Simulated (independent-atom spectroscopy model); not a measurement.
**Ion backscattering of Er₄I₅**

Material: Er₄I₅, density 7.05 g/cm³ (from a cell in the Crystallography Open Database). Calculated for a thin film: kinematic factor at the mean atomic weight, Rutherford cross section in the laboratory frame with L'Ecuyer screening, area = atoms × cross section. Energy loss, isotope splitting and nuclear resonances are left out, resolution is ideal, and atoms about as light as the ion give no peak.

Input settings:

```yaml
task: "rbs"
elements: ["Er", "I"]
counts: [4, 5]
density: 7.05   # g/cm^3
ion: "He"
ion_energy: 2.0   # MeV
scattering_angle: 170   # deg
```

Conditions: 2 MeV ⁴He ions, scattering angle 170°.

```tsv
energy (keV)	assignment	relative intensity	kinematic factor	cross section (b/sr)
1765	I	76.2	0.8823	3.65
1819	Er	100.0	0.9094	5.99
```

Problem. How do the shares of the listed intensity compare with the atomic fractions?

Solution. Er: 56.8 % of the intensity, 44.4 % of the atoms; I: 43.2 % of the intensity, 55.6 % of the atoms. The Rutherford cross section grows roughly as Z².
